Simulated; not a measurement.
Ag2S:
```xyz
6
Lattice="4.1742 0.0000 0.0000 0.0000 7.2102 0.0000 -1.5807 0.0000 3.8639" Properties=species:S:1:pos:R:3 pbc="T T T"
Ag     1.2968     0.0000     1.9320
Ag     1.2968     3.6051     1.9320
Ag    -0.9656     1.8026     3.4502
Ag     3.5591     5.4077     0.4137
S      2.6023     1.8026     1.0548
S     -0.0088     5.4077     2.8091
```

Cartesian axes are those of the cell as given.

**Question.** Give the high-frequency dielectric tensor and the Born effective charge tensors of the independent atoms from DFPT, plane-wave PAW PBEsol.

**Answer.** 
ε∞:
```
11.1  0.00  0.60
0.00  9.06  0.00
0.60  0.00  11.6
```
Z* of atom 1 (Ag), rows: field, columns: displacement, in e:
```
 0.72   0.02  -0.08
 0.16   0.98  -0.11
-0.08  -0.01   0.66
```
Z* of atom 3 (Ag), rows: field, columns: displacement, in e:
```
1.11  0.00  0.13
0.00  0.50  0.00
0.13  0.00  1.22
```
Z* of atom 5 (S), rows: field, columns: displacement, in e:
```
-1.83   0.00  -0.05
 0.00  -1.48   0.00
-0.05   0.00  -1.88
```

Space group Cmcm. The first step of the workflow began from a Materials Project structure, measured or hypothetical; the Crystallography Open Database copy checked does not list it. COD files the formula under space group No. 4, 14, so this cell is another polymorph or a model. Its standing as an ambient phase is unchecked. The cell was relaxed with PBEsol under the symmetry of its start; whether a distortion lowers the energy is not shown. No spin polarisation was allowed. Spin–orbit coupling is left out wherever it is not named.

Potentials: the later of the program's two PAW sets.
